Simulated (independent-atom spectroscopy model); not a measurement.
## X-ray reflectivity of La / InP

Simulated: specular X-ray reflectivity by Parratt recursion with Névot-Croce roughness and Henke factors; no beam divergence or background; θ is the grazing angle of incidence, not 2θ. Photon energy 6930.3 eV; layers from the top.

| layer | density (g/cm³) | thickness (nm) | roughness of its top (nm) |
| --- | --- | --- | --- |
| La | 5.25 | 2.57 | 0.51 |
| InP | 4.81 | substrate | 0.52 |

(θ (°), log₁₀ R): (0.100, -0.05), (0.150, -0.08), (0.200, -0.11), (0.250, -0.16), (0.300, -0.23), (0.350, -0.53), (0.400, -1.10), (0.450, -1.48), (0.500, -1.76), (0.550, -2.00), (0.600, -2.20), (0.650, -2.38), (0.700, -2.53), (0.750, -2.67), (0.800, -2.80), (0.850, -2.91), (0.900, -3.02), (0.950, -3.12), (1.000, -3.21), (1.050, -3.30), (1.100, -3.38), (1.150, -3.46), (1.200, -3.54), (1.250, -3.62), (1.300, -3.70), (1.350, -3.78), (1.400, -3.86), (1.450, -3.94), (1.500, -4.02), (1.550, -4.10), (1.600, -4.18), (1.650, -4.27), (1.700, -4.35), (1.750, -4.44), (1.800, -4.53), (1.850, -4.62), (1.900, -4.71), (1.950, -4.80), (2.000, -4.89), (2.050, -4.99), (2.100, -5.08), (2.150, -5.17), (2.200, -5.27), (2.250, -5.36), (2.300, -5.46), (2.350, -5.55), (2.400, -5.64), (2.450, -5.72), (2.500, -5.81), (2.550, -5.89), (2.600, -5.96), (2.650, -6.04), (2.700, -6.11), (2.750, -6.18), (2.800, -6.25), (2.850, -6.31), (2.900, -6.38), (2.950, -6.44), (3.000, -6.50), (3.050, -6.57)

The reflectivity stays below one half from 0.35° on. Away from its ends the grid shows no minima deeper than 0.02 in log₁₀ R, and log₁₀ R is -6.6 at 3.05°.
